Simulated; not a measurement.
InAs (rock salt, space group No. 225), a = b = c = 5.7503 Å, α = β = γ = 90.00°; the cell used has 2 atoms.

Relaxed with PBE in a plane-wave PAW code. Indices refer to the conventional cell of Fm-3m, a = b = c = 5.750 Å, α = β = γ = 90.00°.

Problem. Simulate the powder diffraction pattern (Cu Kα, λ = 1.54184 Å; lines above 1 %) up to 2θ = 90°.

Solution. Simulated powder pattern, Cu Kα, λ = 1.54184 Å (kinematic, ideal powder, no thermal factors, no anomalous dispersion; the 30 strongest lines at most, above 1 %, up to 2θ = 90°):

```tsv
2θ (°)	d (Å)	I/Imax (%)	hkl
26.85	3.320	7.9	(111)
31.11	2.875	100	(200)
44.57	2.033	73	(220)
52.80	1.734	3.5	(311)
55.35	1.660	25	(222)
64.86	1.438	12	(400)
71.52	1.319	1.3	(331)
73.68	1.286	32	(420)
82.11	1.174	24	(422)
88.31	1.107	1.0	(511)+(333)
```

The cell is a constructed one: a structure type filled with these elements; the Crystallography Open Database copy checked does not list it. It is not the phase usual at ambient conditions (space group No. 216). Symmetry was held in the PBE relaxation; of distortions, only those at the zone centre were tested. The volume moved by 17 % from the start of the relaxation.

Potentials: the later of the program's two PAW sets.
